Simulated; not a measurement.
**AgClO₄: relaxed-ion elastic tensor**

Computed with an electronic-structure code, DFT LDA, scalar-relativistic, plane waves, PAW. Plane waves to 420 eV; Γ-centred k mesh 8×8×8; fixed occupations. No spin polarisation.

Equilibrium structure at this level:
```
CELL_PARAMETERS angstrom
-2.38733 2.38733 3.30628
2.38733 -2.38733 3.30628
2.38733 2.38733 -3.30628
ATOMIC_POSITIONS crystal
Ag 0.50000 0.50000 0.00000
Cl 0.00000 0.00000 0.00000
O 0.30308 0.30308 0.34785
O 0.69692 0.04477 0.00000
O 0.95523 0.95523 0.65215
O 0.04477 0.69692 0.00000
```

**Question.** Give the relaxed-ion elastic constants (GPa, Voigt order xx yy zz yz xz xy, on the axes of the cell above).

**Answer.**
C11 = 68.8, C12 = 63.9, C13 = 40.6, C22 = 68.8, C23 = 40.6, C33 = 66.3, C44 = 13.7, C55 = 13.7, C66 = 23.2 GPa; the others vanish.

**Question.** Is the crystal stable against homogeneous strain?

**Answer.** Yes: the least eigenvalue of the tensor is 4.9 GPa.

**Question.** And the moduli of a polycrystal (Hill averages)?

**Answer.** B = 54 GPa, G = 11 GPa, E = 30 GPa, ν = 0.41.

Cost: 1 run of about 42 core-minutes, on Intel Xeon Processor @ 2.50GHz (Skylake/Cascade Lake) (shared hosts).